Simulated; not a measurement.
Given:

NaYS2:
```yaml
crystal:
  lattice:
    - [1.98778, 1.14765, 6.61950]
    - [-1.98778, 1.14765, 6.61950]
    - [0.00000, -2.29529, 6.61950]
  atoms:
    - { symbol: Na, position: [0.00000, 0.00000, 0.00000] }
    - { symbol: Y, position: [0.50000, 0.50000, 0.50000] }
    - { symbol: S, position: [0.24282, 0.24282, 0.24282] }
    - { symbol: S, position: [0.75718, 0.75718, 0.75718] }
```

This is the r²SCAN-relaxed structure. Cartesian axes are those of the cell as given.

### Question
All from plane-wave PAW r²SCAN, unless another level is named. Give the hole effective mass, band 1 of 2 at the edge.

### Answer
1.0 along x, 3.1 along z (mₑ).

### Question
Next, the formation energy from the elements (no fitted shifts)?

### Answer
-208 kJ/mol of atoms.

### Question
And the electron effective mass?

### Answer
0.35, 0.50, 1.8 mₑ (principal values).

### Question
Give the conduction-band minimum.

### Answer
at F (3 equivalent valleys).

Space group R-3m. The first step of the workflow began from a Materials Project structure, measured or hypothetical; the Crystallography Open Database files this formula in space group No. 166, but the cells were not matched. Whether it is the stable phase at ambient conditions was not checked. Symmetry was held in the r²SCAN relaxation; its stability against distortions is not shown here. The run is not spin-polarised. The references are the lowest solids computed at this level, not always the standard phases. Scalar-relativistic: spin–orbit coupling is off unless named, which matters more the heavier the elements.

Potentials: the later of the program's two PAW sets.

Edges and masses are those of Kohn–Sham bands, whose gap is no quasiparticle gap.
